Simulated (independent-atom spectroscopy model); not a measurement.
**X-ray reflectivity of Sn / TiN / BaTiO₃ / Ru / SiO₂**

Model calculation of the specular X-ray reflectivity by Parratt recursion with Névot-Croce roughness and Henke factors; no beam divergence or background; θ is the grazing angle of incidence, not 2θ. Photon energy 10000 eV; layers from the top.

```
 layer  density (g/cm³)  thickness (nm)  roughness of its top (nm)
    Sn             6.87            5.69                       0.47
   TiN             5.16            4.68                        0.4
BaTiO₃             5.99            3.67                        0.2
    Ru            11.21            29.2                       0.83
  SiO₂              2.2       substrate                       0.35
```

(θ (°), log₁₀ R): (0.070, -0.02), (0.090, -0.02), (0.110, -0.03), (0.130, -0.03), (0.150, -0.04), (0.170, -0.05), (0.190, -0.06), (0.210, -0.07), (0.230, -0.09), (0.250, -0.12), (0.270, -0.17), (0.290, -0.30), (0.310, -0.71), (0.330, -0.61), (0.350, -0.33), (0.370, -0.45), (0.390, -0.77), (0.410, -0.96), (0.430, -2.17), (0.450, -1.57), (0.470, -2.49), (0.490, -1.70), (0.510, -1.82), (0.530, -2.74), (0.550, -1.66), (0.570, -1.58), (0.590, -2.20), (0.610, -2.71), (0.630, -2.06), (0.650, -2.26), (0.670, -3.01), (0.690, -2.61), (0.710, -2.70), (0.730, -4.65), (0.750, -2.57), (0.770, -2.26), (0.790, -2.52), (0.810, -3.84), (0.830, -2.84), (0.850, -2.54), (0.870, -2.86), (0.890, -4.09), (0.910, -3.13), (0.930, -3.01), (0.950, -3.79), (0.970, -3.52), (0.990, -2.87), (1.010, -2.89), (1.030, -3.59), (1.050, -3.83)

The reflectivity stays below one half from 0.31° on. Away from its ends the grid shows 10 minima deeper than 0.02 in log₁₀ R, and log₁₀ R is -3.8 at 1.05°.
